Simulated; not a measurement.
HgAs2C6: settings compared

Launch command:

```bash
dft run input.yaml --threads 1 --pin off --max-ram 2560MiB --backend cpu --events-out ev --progress --plain --runs-dir out
```

Input:

```yaml
crystal:
  lattice:
    - [4.760104, 0.0, 0.0]
    - [-2.380052, 4.122375, 0.0]
    - [0.0, 0.0, 4.892695]
  atoms:
    - { symbol: Hg, position: [0.0, 0.0, 0.0] }
    - { symbol: As, position: [0.3333, 0.6667, 0.5] }
    - { symbol: As, position: [0.6667, 0.3333, 0.5] }
    - { symbol: C, position: [0.38, 0.0, 0.2955] }
    - { symbol: C, position: [0.0, 0.38, 0.2955] }
    - { symbol: C, position: [0.62, 0.62, 0.2955] }
    - { symbol: C, position: [0.0, 0.62, 0.7045] }
    - { symbol: C, position: [0.62, 0.0, 0.7045] }
    - { symbol: C, position: [0.38, 0.38, 0.7045] }
  symmetry: { tolerance: 0.0003 }
kpoints:
  mp_grid: { grid: [5, 5, 4], shift: [0, 0, 0] }
magnetization:
  spin_polarized: false
scf:
  occupations: { method: fermi_dirac, width: 0.0316 }
hamiltonian:
  pseudopotentials: { kind: paw }
  xc: r2scan
basis:
  ecutwfc: 500
output:
  forces: true
  stress: true
  eigenvalues: true
```

Origin of the cell: a known structure type with other elements, at an estimated volume, so it need not be a known compound.

Output of this run (shortened):

```
SCF iter   1: F=—  HF=-25035.103959 eV  Δρ=1.05e-2  dr2=6.98e-2  dr2_τ=5.29e-1  defer=1
SCF iter   2: F=—  HF=-25035.243710 eV  Δρ=6.39e-3  dr2=2.50e-2  dr2_τ=1.22e-3  defer=43
SCF iter   3: F=—  HF=-25035.239752 eV  Δρ=1.97e-3  dr2=4.58e-3  dr2_τ=9.25e-5  defer=43
SCF iter   4: F=—  HF=-25035.239078 eV  Δρ=7.53e-4  dr2=5.33e-4  dr2_τ=2.86e-5  defer=43
SCF iter   5: F=—  HF=-25035.239183 eV  Δρ=3.07e-4  dr2=1.42e-4  dr2_τ=4.19e-6  defer=43
SCF iter   6: F=—  HF=-25035.239187 eV  Δρ=7.07e-5  dr2=8.52e-6  dr2_τ=2.52e-7  defer=43
SCF iter   7: F=—  HF=-25035.239196 eV  Δρ=2.53e-5  dr2=1.13e-6  dr2_τ=1.61e-8  defer=43
SCF iter   8: F=-25035.239196 eV  HF=-25035.239196 eV  Δρ=7.19e-6  dr2=9.77e-8  dr2_τ=3.36e-9
SCF 1 converged in 8 iterations: F = -25035.239196 eV  dr2 = 9.77e-8
SCF converged after 8 iterations
Free energy (F): -25035.239196 eV
Harris-Foulkes:  -25035.239196 eV  (|F-HF|=4.69e-8)
Internal energy: -25035.217979 eV  (E = F + TS)
E sigma→0 (E₀):  -25035.228587 eV
Entropy (-TS):   -0.021216 eV (-2.357 meV/atom)
Fermi energy:    12.439269 eV
--- Per-component energies (eV) ---
  E_band       = -795.604291
  E_kinetic    = 1350.694727
  E_local      = -7034.470852  (includes V_loc(G=0)·N_el)
  E_nonlocal   = -1083.465180
  E_hartree    = 3421.154305
  E_xc         = -643.159487
  E_vxc        = -855.386841  (∫ρ·V_xc dr)
  E_paw        = -14275.836201  (= ΣΔE_a)
  E_vpaw       = -65.488457  (= ΣTr[D̂ρ^β])
  E_aug_tail   = 0.000380  (compensation charges beyond the density's cutoff)
  E_vtau       = 50.202510  (kinetic-family band-sum trace: ∫τ·v_τ [+ j·A + Jᵃ·Aᵃ] dr)
  E_ewald      = -6766.923286
  E_core_change = -3.212386  (= ΣΔE_core)
  E_smearing   = -0.021216  (= −TS)
  Σ components = -25035.239196   (vs F -25035.239196, Δ=0.00e0)
--- Forces (eV/Å), atoms counted from 1 ---
  atom   1  Hg    -0.000000     0.000000     0.000000
[… 3 lines left out …]
  atom   5  C      1.879477    -3.255349    -4.523184
  atom   6  C      1.879477     3.255349    -4.523184
  atom   7  C     -1.879477     3.255349     4.523184
  atom   8  C      3.758953     0.000000     4.523184
  atom   9  C     -1.879477    -3.255349     4.523184
  max |Σ_I F_I| component: 4.44e-16 eV/Å
--- Stress (GPa, compression-positive) ---
       68.028756      -0.000000      -0.000000
       -0.000000      68.028756       0.000000
       -0.000000       0.000000      37.373510
  P = ⅓ Tr σ = 57.8103 GPa (578.103 kbar)
```

The same input was run again with these changes:

1. `basis.xc_grid` default → 3; `basis.ecutrho_ratio` default → 9; `scf.n_extra_bands` default → 32
2. `crystal.symmetry` { tolerance: 0.0003 } → { detect: false }
3. `hamiltonian.dispersion` default → d3bjatm; `hamiltonian.xc` r2scan → rpbe; `basis.ecutwfc` 500 → "800 eV"
4. `scf.mixing` default → { algorithm: anderson, beta: 0.001, ndim: 1 }; `scf.max_iter` default → 80

```csv
run,end,SCF iterations,P (GPa),max force component (eV/Å),moment (μB),ΔE(σ→0) (meV/atom)
base,converged,8,57.81,4.523,–,0
1,converged,9,57.81,4.523,–,0.00
2,converged,10,57.81,4.526,–,0.00
3,converged,8,52.22,5.043,–,–
4,converged,37,57.81,4.523,–,0.00
```

Energies are compared only where functional, datasets, charge and starting cell are the same.

Caveats of the base run: no spin-orbit coupling, though heavy elements are present; the given cell is far from equilibrium, with atoms too close or a volume far off; the k mesh is coarse if the cell is a metal.

Run 3: forces of this functional can be a tenth off on datasets made under PBE.

The base run ran for 8 s on 1 thread of Intel(R) Xeon(R) Platinum 8488C (Sapphire Rapids), on a shared host, peak memory 0.74 GiB, from the program's own first density.
